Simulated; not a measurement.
WAs4Ge2:
```xyz
7
Lattice="3.6932 0.0000 0.0000 -1.8466 3.1984 0.0000 0.0000 0.0000 47.0000" Properties=species:S:1:pos:R:3 pbc="T T F"
As     0.0000     2.1323    18.4141
Ge     1.8466     1.0661    19.5884
As     1.8466     1.0661    22.0384
W      0.0000     0.0000    23.5000
As     1.8466     1.0661    24.9616
Ge     1.8466     1.0661    27.4116
As     0.0000     2.1323    28.5859
```
Free-standing layer in the xy plane with vacuum along z and no interaction between images.

Relaxed with PBE.

Task: All from the unnamed program at the PBE level (PAW), unless another level is named. Give the electron effective mass, in the valley at K.

Result: 0.38 mₑ.

Task: Next, the hole effective mass, in the valley at K?

Result: 0.30 mₑ.

Task: And the hole effective mass with spin–orbit coupling, in the valley at K?

Result: 0.093 mₑ.

Task: Predict the band gap.

Result: 0.45 eV (direct).

Task: Give the gap with spin–orbit coupling.

Result: 0.15 eV.

Space group P-6m2 (MA2Z4 (prismatic core, outer Z over the empty site)-type). The layer was typed in or built on a layer type; whether it exists free-standing was not checked. The PBE relaxation kept the symmetry of its start; its stability against distortions is not shown here. The run is not spin-polarised. Spin–orbit coupling is left out wherever it is not named.

Potentials: the later of the program's two PAW sets.
